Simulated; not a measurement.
Input file for the unnamed code:

Unnamed-code input:
```yaml
crystal:
  lattice:
    - [0.0, 3.3527631005, 3.3527631005]
    - [3.3527631005, 0.0, 3.3527631005]
    - [3.3527631005, 3.3527631005, 0.0]
  atoms:
    - { symbol: K, position: [0.0, 0.0, 0.0] }
    - { symbol: Br, position: [0.5, 0.5, 0.5] }
kpoints:
  mp_grid: { grid: [7, 7, 7] }
  band_path:
    path:
      - [[0.0, 0.0, 0.0], [0.5, 0.0, 0.5], [0.625, 0.25, 0.625]]  # Γ-X-U
      - [[0.375, 0.375, 0.75], [0.0, 0.0, 0.0], [0.5, 0.5, 0.5], [0.5, 0.25, 0.75], [0.5, 0.0, 0.5]]  # K-Γ-L-W-X
      - [VBM, CBM]
    npoints: 18
basis: { xc_grid: 2 }
hamiltonian:
  xc: pbe
  pseudopotentials: { kind: paw }
scf:
  n_extra_bands: 8
  convergence: { dr2_threshold: 0.0000000001 }
  occupations: { method: fixed }
checkpoint: { write: static.run }
output:
  forces: true
  stress: true
  eigenvalues: true
  cutoff_correction: 700 eV
  dos:
    e_range: [-15.0, 12.0]
    de: 0.05
    nscf_kmesh: { grid: [11, 11, 11] }
    projected: { site_lists: { cell: [Br, K] } }
```

Output (shortened):

```
Pseudopotentials: kind: paw
Pseudopotential: K, paw, valence charge 9
Pseudopotential: Br, paw, valence charge 7
Functional definition: PBE
Crystal: 2 atoms, lattice volume = 75.377 Å³
Basis set: ecut = 420 eV, 1459 PW (Γ), exchange–correlation on 64×64×64 points (8 copies of the dense FFT grid, shifted against one another)
Bands: 16, of which v1, the nominal top of the filled ones, is band 8 counted from 1 (7 counted from 0)
Symmetry: 48 space group operations
Space group: Fm-3m (ITA 225), of the structure as read, at distance tolerance 4.2e-5 Å
k-points: 20 of 343
Initial wavefunctions: pseudopotential atomic-orbital guess
Eigensolver: davidson
Functional: x = pbe(κ = 0.804, μ = 0.2195149727645171), c = pbe(β = 0.06672455060314922)
SCF iter   1: F=—  HF=-4324.504053 eV  |F-HF|=—  |Δ(HF+E_count)|=         —  Δρ=1.83e-4  dr2=2.50e-5  ethr=1.77e-3  ⟨swp⟩=5.8  Hψ=1581  notcnv=0  defer=117
all-band conjugate gradients solve this SCF's bands
preconditioner: auto → none
SCF iter   2: F=—  HF=-4324.504019 eV  |F-HF|=—  |Δ(HF+E_count)|=   3.34e-5  Δρ=1.47e-4  dr2=2.06e-5  ethr=1.56e-7  ⟨swp⟩=3.1  Hψ=827  notcnv=0  defer=118
SCF iter   3: F=—  HF=-4324.504033 eV  |F-HF|=—  |Δ(HF+E_count)|=   1.41e-5  Δρ=6.22e-5  dr2=4.43e-6  ethr=1.29e-7  ⟨swp⟩=2.0  Hψ=455  notcnv=0  defer=115
SCF iter   4: F=—  HF=-4324.504035 eV  |F-HF|=—  |Δ(HF+E_count)|=   1.43e-6  Δρ=1.80e-5  dr2=2.21e-7  ethr=2.77e-8  ⟨swp⟩=2.0  Hψ=342  notcnv=0  defer=76
SCF iter   5: F=—  HF=-4324.504033 eV  |F-HF|=—  |Δ(HF+E_count)|=   1.94e-6  Δρ=1.10e-5  dr2=1.43e-7  ethr=1.38e-9  ⟨swp⟩=3.0  Hψ=460  notcnv=0  defer=43
SCF iter   6: F=—  HF=-4324.504033 eV  |F-HF|=—  |Δ(HF+E_count)|=   2.76e-8  Δρ=4.81e-6  dr2=2.69e-8  ethr=8.95e-10  ⟨swp⟩=2.0  Hψ=343  notcnv=0  defer=43
SCF iter   7: F=—  HF=-4324.504033 eV  |F-HF|=—  |Δ(HF+E_count)|=   9.34e-9  Δρ=1.02e-6  dr2=1.19e-9  ethr=1.68e-10  ⟨swp⟩=2.0  Hψ=346  notcnv=0  defer=43
SCF iter   8: F=-4324.504033 eV  HF=-4324.504033 eV  |F-HF|=2.73e-11  |Δ(HF+E_count)|=  3.76e-10  Δρ=1.85e-7  dr2=3.91e-11  ethr=1.00e-12  ⟨swp⟩=9.3  Hψ=2442  notcnv=0
SCF 1 converged in 8 iterations: F = -4324.504033 eV  dr2 = 3.91e-11
NSCF: frozen V_eff on 16 k-points
NSCF: frozen V_eff on 10 k-points
NSCF: frozen V_eff on 2 k-points
NSCF: frozen V_eff on 2 k-points
NSCF: frozen V_eff on 2 k-points
NSCF: frozen V_eff on 2 k-points
NSCF: frozen V_eff on 129 k-points
NSCF: frozen V_eff on 56 k-points
SCF converged after 8 iterations
Free energy (F): -4324.504033 eV
Harris-Foulkes:  -4324.504033 eV  (|F-HF|=2.73e-11)
Internal energy: -4324.504033 eV  (E = F + TS)
E sigma→0 (E₀):  -4324.504033 eV
Estimated correction to a cutoff of 700 eV: -0.000796 eV
Fermi energy:    0.756791 eV
--- Per-component energies (eV) ---
  E_band       = -138.973241
  E_kinetic    = 387.929621
  E_local      = -858.100790  (includes V_loc(G=0)·N_el)
  E_nonlocal   = 82.769823
  E_hartree    = 279.048729
  E_xc         = -400.393187
  E_vxc        = -269.333937  (∫ρ·V_xc dr)
  E_paw        = -3028.361916  (= ΣΔE_a)
  E_vpaw       = -40.335289  (= ΣTr[D̂ρ^β])
  E_aug_tail   = -0.000004  (compensation charges beyond the density's cutoff)
  E_ewald      = -787.396309
  E_smearing   =  0.000000  (= −TS)
  E_closure    = 0.000000  (closes the sum)
  Σ components = -4324.504033   (vs F -4324.504033, Δ=0.00e0)
  [band-id]    e_kinetic+e_local+e_nonlocal+2·e_hartree+e_vxc+e_vpaw+e_augmentation_tail = -138.973117   (vs E_band -138.973241, Δ=1.23e-4)
--- Forces (eV/Å), atoms counted from 1 ---
  atom   1  K      0.00000000     0.00000000     0.00000000
  atom   2  Br     0.00000000     0.00000000     0.00000000
  max |Σ_I F_I| component: 0.0 eV/Å
--- Stress (GPa, compression-positive) ---
       -0.000033       0.000000       0.000000
        0.000000      -0.000033       0.000000
        0.000000       0.000000      -0.000033
  P = ⅓ Tr σ =  0.0000 GPa ( 0.000 kbar)
  The stress holds the Pulay correction. Without it, at fixed plane waves, as pw.x and ABINIT print it: P = -0.0051 GPa
  The stress includes an estimate of the error left by incomplete SCF convergence (largest component -0.0001 GPa).
--- Band table (eV; the first three rows and the last of 20) ---
  k-point 0: bands = ["-27.1231", "-11.4798", "-10.5972", "-10.5972", "-10.5972", "0.7568", "0.7568", "0.7568", "5.0677", "8.3462", "8.3462", "8.3462", "9.1353", "9.1353", "12.2192", "15.3629"]
  k-point 1: bands = ["-27.1223", "-11.5170", "-10.5981", "-10.5981", "-10.5487", "0.4978", "0.6974", "0.6974", "5.5440", "8.2198", "8.5743", "8.5743", "9.3775", "9.3775", "12.8634", "14.0627"]
  k-point 2: bands = ["-27.1205", "-11.5895", "-10.6002", "-10.6002", "-10.4507", "0.0253", "0.5702", "0.5702", "6.5245", "8.2414", "9.1988", "9.1988", "10.0287", "10.0287", "12.3292", "13.0947"]
  k-point 19: bands = ["-27.1176", "-11.4983", "-10.6518", "-10.6324", "-10.5033", "0.1342", "0.1725", "0.3732", "7.7664", "8.4539", "8.8914", "9.6079", "11.0250", "11.0430", "11.7291", "12.0928"]
  band table: 16 of 16 bands, residual norms ≤ 1.0e-3 eV
```

Cost: roughly 8 core-seconds on shared cores.

The PBE relaxation kept the symmetry of its start. Scalar-relativistic: spin–orbit coupling is off unless named, which matters more the heavier the elements.

Potentials: the later of the program's two PAW sets.

The unnamed code is a plane-wave DFT program.
